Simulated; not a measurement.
Mg2Sn:
```xyz
3
Lattice="0.0000 3.3803 3.3803 3.3803 0.0000 3.3803 3.3803 3.3803 0.0000" Properties=species:S:1:pos:R:3 pbc="T T T"
Sn     0.0000     0.0000     0.0000
Mg     1.6902     1.6902     1.6902
Mg     5.0705     5.0705     5.0705
```

r²SCAN in a plane-wave PAW code gives a gap of 0.20 eV without spin–orbit coupling, maximum at Γ, minimum at X.

### Question
What happens when spin–orbit coupling is switched on?

### Answer
The gap falls by 0.16 eV, to 0.04 eV; maximum at Γ, minimum at X.

### Question
How large is the spin–orbit splitting of the valence top at Γ?

### Answer
The fourfold level lies 0.49 eV above the split-off pair.

### Question
Give the electron effective mass with spin–orbit coupling.

### Answer
0.14, 0.14, 1.0 mₑ (principal values).

### Question
Give the hole effective mass with spin–orbit coupling, band 1 of 2 at the edge.

### Answer
0.23 along [100], 0.47 along [110], 0.61 along [111] (mₑ).

### Question
Give the hole effective mass with spin–orbit coupling, band 2 of 2 at the edge.

### Answer
0.13 along [100], 0.10 along [110], 0.097 along [111] (mₑ).

### Question
Give the Z2 indices of the occupied bands with spin–orbit coupling.

### Answer
0;(000).

Space group Fm-3m (fluorite or antifluorite type). The cell was relaxed with r²SCAN under the symmetry of its start; of distortions, only those at the zone centre were tested.

Potentials: the later of the program's two PAW sets.
